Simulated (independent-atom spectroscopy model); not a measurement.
## Photoelectron survey of CoSi

Material: CoSi, density 6.613 g/cm³ (from a cell in the Crystallography Open Database). Peak areas are calculated for a homogeneous solid (computed cross sections, dipole angular factors, TPP-2M paths, tabulated binding energies of the elements, no chemical shifts). The TPP-2M gap parameter is set to 0, which shortens the paths if the solid is an insulator. At this photon energy non-dipole terms are ignored and TPP-2M is extrapolated. Listed are full shells bound by more than 14 eV, with kinetic energy above 150 eV and area above 1 % of the strongest (a doublet is listed only if both partners pass the cuts on binding and kinetic energy, and then whole if its stronger partner passes 1 %); Auger lines and the 2s levels of N, O and F are left out, and shallow levels are bands in real solids.

Input settings:

```yaml
task: "xps"
elements: ["Co", "Si"]
counts: [1, 1]
density: 6.613   # g/cm^3
photon_energy: 2984.3   # eV
source_analyser_angle: 90   # deg
valence_electrons: 13
tpp_gap_parameter: 0.0   # eV
```

Conditions: photon energy 2984.3 eV, 90° between source and analyser.

```tsv
binding energy (eV)	assignment	relative intensity
58.9	Co 3p3/2	11.2
59.9	Co 3p1/2	5.9
99.2	Si 2p3/2	2.6
99.8	Si 2p1/2	1.4
101.0	Co 3s	13.0
149.7	Si 2s	11.7
778.1	Co 2p3/2	77.9
793.2	Co 2p1/2	40.7
925.1	Co 2s	66.7
1839.0	Si 1s	100.0
```
